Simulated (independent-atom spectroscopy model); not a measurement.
**Ion backscattering of TbAl₁₀Ru₂**

Material: TbAl₁₀Ru₂, density 5.012 g/cm³ (from a DFT-relaxed cell). Simulated ion backscattering from a thin film (Rutherford cross sections with L'Ecuyer screening, mean atomic weights, no energy loss or resonances); ideal resolution, and atoms about as light as the ion give no peak.

Input settings:

```yaml
task: "rbs"
elements: ["Tb", "Al", "Ru"]
counts: [1, 10, 2]
density: 5.012   # g/cm^3
ion: "Li"
ion_energy: 2.0   # MeV
scattering_angle: 150   # deg
```

Conditions: 2 MeV ⁷Li ions, scattering angle 150°.

| energy (keV) | assignment | relative intensity | kinematic factor | cross section (b/sr) |
| --- | --- | --- | --- | --- |
| 740 | Al | 36.1 | 0.3699 | 0.499 |
| 1543 | Ru | 91.9 | 0.7714 | 6.35 |
| 1696 | Tb | 100.0 | 0.8480 | 13.8 |

Q: How do the shares of the listed intensity compare with the atomic fractions?

A: Tb: 43.8 % of the intensity, 7.7 % of the atoms; Ru: 40.3 % of the intensity, 15.4 % of the atoms; Al: 15.8 % of the intensity, 76.9 % of the atoms. The Rutherford cross section grows roughly as Z².
